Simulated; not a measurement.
Property card for two-dimensional Fe$_{3}$GeTe$_{2}$

Fe3GeTe2:
```
CELL_PARAMETERS angstrom
      4.05309     0.00000     0.00000
     -2.02655     3.51008     0.00000
      0.00000     0.00000    37.00000
ATOMIC_POSITIONS crystal
  Fe 0.00000 0.00000 0.53334
  Fe 0.00000 0.00000 0.46666
  Fe 0.33333 0.66667 0.50000
  Ge 0.66667 0.33333 0.50000
  Te 0.33333 0.66667 0.56964
  Te 0.33333 0.66667 0.43036
```
The run is spin-polarised; directions of the spins, atom by atom: ↑ ↑ ↑ 0 0 0.
The layer is periodic in x and y and isolated along z.

Method: PBE (plane waves, PAW). Lattice and atoms are relaxed at this level; other levels are named.

**Structure**

```json
{
 "In-plane lattice": "a = 4.053 Å",
 "distance_between_the_outermost_nuclei": "5.15 Å"
}
```

**Electronic structure**

```json
{
  "electronic_character": "metallic",
  "work_function": "4.16 eV"
}
```

**Magnetism**

```json
{
 "magnetic_order": "ferromagnetic",
 "net_moment": "1.06 μB per atom"
}
```

Space group P-6m2 (Fe3GeTe2-type). The layer was typed in or built on a layer type; whether it exists free-standing was not checked. The cell was relaxed with PBE under the symmetry of its start; its stability against distortions is not shown here. Magnetic state: ferromagnetic, not a proven ground state. No Hubbard U is applied. Scalar-relativistic: spin–orbit coupling is off unless named, which matters more the heavier the elements.

Potentials: the later of the program's two PAW sets.
